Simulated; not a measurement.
An elastic tensor (GPa, Voigt order, standard axes) from PBEsol in a plane-wave PAW code:

```
 356   157   151   0.0   0.0   0.0
 157   356   151   0.0   0.0   0.0
 151   151   195   0.0   0.0   0.0
 0.0   0.0   0.0  46.5   0.0   0.0
 0.0   0.0   0.0   0.0  46.5   0.0
 0.0   0.0   0.0   0.0   0.0  60.4
```

Which compound is it?
A. SiO2, rutile
B. SiO2, P4_32_12 (Si on 4a, O on 8b)
C. SiO2, P4_12_12 (Si on 4a, O on 8b)
D. TiO2, anatase

D, TiO2, anatase

Space group I4_1/amd (anatase). Symmetry was held in the PBEsol relaxation. The run is not spin-polarised.

Potentials: the earlier of the program's two PAW sets. The files were generated under PBE; for other functionals the program regenerates the frozen cores, and for LDA and PBEsol the local potential too.
